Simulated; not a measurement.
# ³⁹K NMR of the central transition in KLiC4N6

Cell: a Materials Project structure (computed, not necessarily an observed phase), atoms as given.

Space group I4/mcm (No. 140); a = 7.2841, c = 14.2093 Å.

```
site  Wyckoff  site symmetry       x       y       z
   K       4a            422  0.0000  0.0000  0.2500
  Li       4b           -42m  0.0000  0.5000  0.2500
   C      16l            ..m  0.3022  0.1978  0.4192
 N13       8h           m.2m  0.2443  0.2557  0.5000
 N17      16l            ..m  0.3445  0.1555  0.3418
```

One atom of each set is listed; the run and its k-mesh use a cell of 24 atoms with edges of 8.78, 8.78, 8.78 Å.

Computed with an electronic-structure code: DFT, r2SCAN, plane waves and PAW, scalar-relativistic, 500 eV cutoff, Γ-centred 6×6×6 k-points, Fermi–Dirac smearing 0.02 eV.

³⁹K has I = 3/2 and Q = 60.30 mb (Pyykkö 2018); at 28.2 T its Larmor frequency is ν₀ = 56.1 MHz. Only the quadrupole interaction is simulated: positions count from each site's isotropic chemical shift, and shift anisotropy, dipolar and J coupling are left out.

Task: What does the ³⁹K spectrum (static powder) show for each site?

Result: 

```
site    first shell  C_Q (MHz)     η  P_Q (MHz)  δ_QIS (ppm)  breadth (kHz)
   K  8 N at 3.05 Å       2.81  0.00       2.81        -62.5           18.3
```

δ_QIS = −(ν_Q²/30ν₀²)[I(I+1) − 3/4](1 + η²/3) × 10⁶ ppm with ν_Q = 3|C_Q|/[2I(2I−1)]; it falls as 1/B₀² in ppm, and the breadth as 1/B₀ in kHz.

An axis of threefold or higher order runs through K, so V_zz lies along it and η is zero.

At this cell the principal stresses reach 6 GPa in size with r2SCAN, which can matter for small gradients. The largest force is 1.1 eV/Å, so the atoms aren't at the calculated equilibrium and relaxing them would move these values.

Hardware: 1 thread of Intel Xeon Platinum 8488C (Sapphire Rapids) (x86_64; 90 cores open to the job, memory cap 2.5 GiB, no GPU), a shared host with a load of 0.6 a core. Wall time 2.5 min, CPU time 2.5 min, peak memory 2.2 GiB.
